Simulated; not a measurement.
Task: SiC (rock salt, Fm-3m) is relaxed with DFT-PBE with PAW potentials. What lattice parameters of the conventional cell result?

Result: a = 4.055 Å.

Task: Is it a metal or does it have a gap at this level?

Result: No gap at this level.

This is a known high-pressure phase of the composition, computed here at zero pressure and temperature. Symmetry was held in the PBE relaxation; its stability against distortions is not shown here. Its formation energy is positive at this level, so the cell may be metastable or incomplete.

Potentials: the earlier of the program's two PAW sets.
